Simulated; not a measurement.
LuIr₂:
Space group Fd-3m, origin choice 1 (No. 227); a = 7.426 Å, b = 7.426 Å, c = 7.426 Å, α = 90.00°, β = 90.00°, γ = 90.00°

```json
[
 {"atom": "Ir", "site": "16d", "symmetry": ".-3m", "x": "0.6250", "y": "0.6250", "z": "0.6250"},
 {"atom": "Lu", "site": "8a", "symmetry": "-43m", "x": "0.0000", "y": "0.0000", "z": "0.0000"}
]
```
(The calculation used a cell of 6 atoms; values per cell refer to that cell.)

This is the PBEsol-relaxed structure.

**Question.** All from plane-wave PAW PBEsol, unless another level is named. Predict the formation energy from the elements (no fitted shifts).

**Answer.** -0.78 eV/atom.

**Question.** What about the density of states at the Fermi level?

**Answer.** 0.50 states/eV per atom (mean over ±0.08 eV).

The workflow started from an entry of the Crystallography Open Database (COD). Whether it is the stable phase at ambient conditions was not checked. Symmetry was held in the PBEsol relaxation; whether a distortion lowers the energy is not shown. The run is not spin-polarised. The references are the lowest solids computed at this level, not always the standard phases. Scalar-relativistic: spin–orbit coupling is off unless named, which matters more the heavier the elements.

Potentials: the later of the program's two PAW sets.
